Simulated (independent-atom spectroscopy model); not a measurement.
Neutron scattering length density of PrH₃C₃O₆

Material: PrH₃C₃O₆, density 3.44 g/cm³ (from a cell in the Crystallography Open Database). Calculated from tabulated bound coherent scattering lengths (real part) and cross sections, with absorption scaled as 1/v; nuclear scattering only.

Wavelength 1.54 Å, hydrogen as deuterium at the same cell volume (the density given is that of the natural compound).

```
Scattering length density                                : 5.96 × 10⁻⁶ Å⁻²
Critical q                                               : 0.0173 Å⁻¹
Absorption coefficient                                   : 0.0740 cm⁻¹
Incoherent coefficient                                   : 0.0463 cm⁻¹
N × coherent cross section (no crystal structure)        : 0.461 cm⁻¹
1/e length, absorption and incoherent                    : 83.1 mm
X-ray scattering length density at Cu Kα (rₑNΣf₁, Henke) : 26.6 × 10⁻⁶ Å⁻²
```
